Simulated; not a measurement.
SnS in space group Pnma (No. 62; Sn on 4c, S on 4c) at seven volumes, plane-wave PAW LDA, shape and atoms relaxed at each. One row is withheld.

| V (Å³/atom) | P (GPa) |
|---|---|
| 20.684 | ? |
| 21.366 | 3.27 |
| 22.048 | 1.46 |
| 22.730 | 0.00 |
| 23.411 | -1.16 |
| 24.093 | -2.04 |
| 24.775 | -2.68 |

Problem. Fit the shown pressures and predict the withheld one.

Solution. P = (3/2)B₀(x^(7/2) − x^(5/2))[1 + (3/4)(B′ − 4)(x − 1)] with x = (V₀/V)^(2/3). Least squares on the six rows gives V₀ = 22.725 Å³/atom, B₀ = 42.8 GPa, B′ = 7.17. At V = 20.684, x = 1.0647 and P = 5.61 GPa. The run itself gave 5.49 GPa.

The LDA relaxation kept the symmetry of its start; of distortions, only those at the zone centre were tested. A crystal of weakly bound layers computed without a dispersion correction: the cell and the soft elastic constants depend strongly on that. Spin–orbit coupling is left out wherever it is not named.

Potentials: the earlier of the program's two PAW sets. The files were generated under PBE; for other functionals the program regenerates the frozen cores, and for LDA and PBEsol the local potential too.
